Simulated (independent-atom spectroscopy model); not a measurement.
TiTeSe: microprobe k-ratios

Material: TiTeSe, density 5.415 g/cm³ (from a DFT-relaxed cell). k-ratios are calculated against notional pure-element standards by Monte Carlo with 8000 tracks; absorption is included, secondary fluorescence is not, and H to Be give no line.

Beam 10 keV at normal incidence, take-off angle 40°.

| line | mass share (%) | k-ratio | k / mass fraction | escaping fraction | mean depth (nm) |
| --- | --- | --- | --- | --- | --- |
| Ti Kα | 18.8 | 0.211 | 1.12 | 0.95 | 130 |
| Te Lα | 50.1 | 0.457 | 0.91 | 0.95 | 130 |
| Se Lα | 31.0 | 0.248 | 0.80 | 0.68 | 170 |

Run: 0.51 s of CPU time on 1 thread of Intel(R) Xeon(R) Processor @ 2.60GHz (shared host), peak memory 0.87 GiB. The time includes the standards where they had not yet been cached.
